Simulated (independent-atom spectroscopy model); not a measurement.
**CaCuF₄: calculated X-ray and electron spectroscopy data**

Density 3.999 g/cm³ (from a cell in the Crystallography Open Database); formula mass 180 g/mol; mass fractions Ca 22.3 %, Cu 35.4 %, F 42.3 %.

**Microprobe k-ratios.** Simulated microprobe data: single-scattering Monte Carlo (8000 tracks, Dirac elastic cross sections, Joy-Luo stopping), k-ratios against notional pure-element standards, absorption on the way out, no fluorescence or Coster-Kronig feeding. H to Be give no line. Absorption of lines under 1 keV comes from tables that are poor there, so their k-ratios are uncertain by tens of per cent; lines near an edge of the matrix are ill-defined too.

Beam 20 keV at normal incidence, take-off angle 40°.

| line | mass share (%) | k-ratio | k / mass fraction | escaping fraction | mean depth (nm) |
| --- | --- | --- | --- | --- | --- |
| Ca Kα | 22.3 | 0.218 | 0.98 | 0.90 | 690 |
| Cu Kα | 35.4 | 0.317 | 0.90 | 0.98 | 550 |
| F Kα | 42.3 | 0.178 | 0.42 | 0.24 | 800 |

**Electron backscattering and penetration.** Simulated by single-scattering Monte Carlo in a thick homogeneous target (6000 tracks per energy, so values carry statistical noise): Dirac partial-wave elastic cross sections of free atoms and continuous slowing down by the Joy-Luo formula, without straggling or secondary electrons. Tracks are followed down to 3 % of the beam energy or 100 eV, whichever is larger.

Beam tilt 60° from the normal.

| beam (keV) | backscatter coefficient | mean exit energy / beam energy | depth holding 99 % of tracks (nm) | median deposition depth (nm) | radius holding 90 % of exits (nm) |
| --- | --- | --- | --- | --- | --- |
| 2 | 0.40 | 0.69 | 45 | 11 | 31 |
| 5 | 0.42 | 0.71 | 190 | 49 | 140 |
| 30 | 0.42 | 0.74 | 4000 | 1100 | 2800 |

Of two timed runs behind this (inputs of 12 atoms), the shorter needed 0.92 s of wall time and the longer 1 s, on one thread of Intel Xeon at 2.6 GHz (Ice Lake). The hosts were shared with other jobs.
